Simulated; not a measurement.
Values for one crystal, relaxed and computed with PBEsol (plane waves, PAW); other levels are named.

* **Volume per atom**: 22.66 Å³
* **Band gap**: 0.42 eV (direct)
* **Gap with spin–orbit coupling**: 0.31 eV
* **Bulk modulus (Birch–Murnaghan fit)**: 69.0 GPa
* **Hole effective mass, band 2 of 3 at the edge**: 0.34 along [100], 0.34 along [110], 0.80 along [111] (mₑ)
* **Electron effective mass with spin–orbit coupling**: 0.022 mₑ (isotropic)
* **Electronic dielectric constant ε∞ (DFPT)**: 14.2

Problem. Which compound is it?
A. GaN, rock salt
B. GaAs, zinc blende
C. LiF, zinc blende
D. Ga2O3, corundum

Solution. B, GaAs, zinc blende

Space group F-43m (zinc blende). The PBEsol relaxation kept the symmetry of its start. Spin–orbit coupling is left out wherever it is not named.

Potentials: the earlier of the program's two PAW sets. The files were generated under PBE; for other functionals the program regenerates the frozen cores, and for LDA and PBEsol the local potential too.
